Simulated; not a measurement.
The relaxed structure here is a generated cell of Be: the first start was made by placing the elements on the sites of a structure type, and the end was not matched to a known phase here, so it may be hypothetical. Known forms of Be include space group No. 194.

The end point of a relaxation of Be. Space group Fm-3m (No. 225), fcc (Cu type). These are PBE (plane waves to 420 eV, PAW, scalar-relativistic) values and carry that method's errors.

Space group Fm-3m (No. 225); a = 3.1583 Å, b = 3.1583 Å, c = 3.1583 Å, α = 90.00°, β = 90.00°, γ = 90.00°

```tsv
atom	site	symmetry	x	y	z
Be	4b	m-3m	0.5000	0.5000	0.5000
```
(The calculation used a cell of 1 atom; values per cell refer to that cell.)

* **Volume per atom**: 7.88 Å³
* **Band gap**: no gap (metallic)
* **Density of states at the Fermi level**: about 0.14 states/eV/atom (0.05 eV Fermi–Dirac broadening, 25×25×25 k-mesh)
* **Shortest distances**: Be–Be 2.23 Å
* **k-mesh**: 25×25×25

No spin polarisation in the result.

The run could not lose the symmetry of its start: the end is stationary, and may be a saddle point rather than a minimum.
